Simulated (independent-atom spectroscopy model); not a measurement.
**Electron backscattering and penetration of CdCu₂SnS₄**

Material: CdCu₂SnS₄, density 4.659 g/cm³ (from a DFT-relaxed cell). Monte Carlo simulation with 6000 electron tracks, free-atom Dirac elastic cross sections and the Joy-Luo stopping power; no straggling, secondaries or channelling.

Input settings:

```yaml
task: "sem"
elements: ["Cd", "Cu", "Sn", "S"]
counts: [1, 2, 1, 4]
density: 4.659   # g/cm^3
beam_energy: [5, 25, 30]   # keV
tilt: 0   # deg
```

Beam tilt 0° from the normal.

```tsv
beam (keV)	backscatter coefficient	mean exit energy / beam energy	depth holding 99 % of tracks (nm)	median deposition depth (nm)	radius holding 90 % of exits (nm)
5	0.31	0.70	210	65	110
25	0.32	0.70	2900	880	1600
30	0.33	0.70	3800	1200	2200
```

Run: 2.0 s of CPU time on 1 thread of Intel(R) Xeon(R) Processor @ 2.60GHz (shared host), peak memory 0.87 GiB.
